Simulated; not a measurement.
CaTiO₃:
```yaml
crystal:
  lattice:
    - [2.72901, 1.57559, 4.53354]
    - [-2.72901, 1.57559, 4.53354]
    - [0.00000, -3.15119, 4.53354]
  atoms:
    - { symbol: Ca, position: [0.27878, 0.27878, 0.27878] }
    - { symbol: Ca, position: [0.77878, 0.77878, 0.77878] }
    - { symbol: Ti, position: [0.01782, 0.01782, 0.01782] }
    - { symbol: Ti, position: [0.51782, 0.51782, 0.51782] }
    - { symbol: O, position: [0.74845, 0.18024, 0.32499] }
    - { symbol: O, position: [0.32499, 0.74845, 0.18024] }
    - { symbol: O, position: [0.18024, 0.32499, 0.74845] }
    - { symbol: O, position: [0.82499, 0.68024, 0.24845] }
    - { symbol: O, position: [0.24845, 0.82499, 0.68024] }
    - { symbol: O, position: [0.68024, 0.24845, 0.82499] }
```

Relaxed with PBE. Special points in fractions of this cell's reciprocal vectors: Γ (0.000, 0.000, 0.000); T (0.500, 0.500, 0.500); H2 (0.753, 0.247, 0.500); H0 (0.500, -0.247, 0.247); L (0.500, 0.000, 0.000); S0 (0.374, -0.374, 0.000); S2 (0.626, 0.000, 0.374); F (0.500, 0.000, 0.500).

### Question
List the band energies nearest the valence-band maximum at these points for PBE in a plane-wave PAW code.

### Answer
In eV from the valence-band maximum; about four levels below and three above (degenerate sets whole), none deeper than 8.9 eV; points with the same levels are listed once.

```json
[
 {"k": "Γ", "below": "-0.48 -0.19 -0.19 -0.18", "above": "3.00 3.00 3.21"},
 {"k": "T", "below": "-0.67 -0.67 -0.67 -0.67 -0.53 -0.53", "above": "3.83 3.83 3.93 3.93 3.93 3.93"},
 {"k": "H2", "below": "-0.77 -0.77 -0.38 -0.38", "above": "3.47 3.47 4.02 4.02"},
 {"k": "L", "below": "-0.52 -0.52 -0.27 -0.27", "above": "3.46 3.46 3.93 3.93"},
 {"k": "S0", "below": "-0.95 -0.82 -0.47 -0.11", "above": "3.15 3.67 3.94"},
 {"k": "F", "below": "-1.15 -0.62 -0.49 0.00", "above": "3.09 3.82 3.96"}
]
```

Space group R3c. The start of the workflow was typed in or built on a structure type; neither database checked (COD, Materials Project) lists it. COD files the formula under space group No. 11, 62, 65, 140, 221, so this cell is another polymorph or a model. Its standing as an ambient phase is unchecked. The PBE relaxation kept the symmetry of its start; whether a distortion lowers the energy is not shown. The workflow began spin-polarised and lost its moments.

Potentials: the later of the program's two PAW sets.
